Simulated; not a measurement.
Consider the following.

KNbO$_{3}$:
```
KNbO3
1.0
    4.02649     0.00000     0.00000
    0.00000     4.02649     0.00000
    0.00000     0.00000     4.02649
K Nb O
1 1 3
Cartesian
  0.00000   0.00000   0.00000
  2.01324   2.01324   2.01324
  0.00000   2.01324   2.01324
  2.01324   0.00000   2.01324
  2.01324   2.01324   0.00000
```

This is the PBE-relaxed structure.

Q: All from the unnamed program at the PBE level (PAW), unless another level is named. Estimate the band gap.

A: 1.53 eV (indirect).

Q: Give the smallest direct gap on the standard path.

A: 2.18 eV.

Q: And the electron effective mass with spin–orbit coupling, band 2 of 2 at the edge?

A: 0.27 along [100], 0.32 along [110], 0.37 along [111] (mₑ).

Q: Next, the electron effective mass, band 1 of 3 at the edge?

A: 8.9 along [100], 0.60 along [110], 0.46 along [111] (mₑ).

Q: What about the conduction-band minimum?

A: at Γ.

Space group Pm-3m (cubic perovskite). This is a known high-temperature phase of the composition, computed here at zero pressure and temperature. The cell was relaxed with PBE under the symmetry of its start. At this level the phase is dynamically unstable (imaginary phonons). The run is not spin-polarised. Spin–orbit coupling is left out wherever it is not named.

Potentials: the later of the program's two PAW sets.
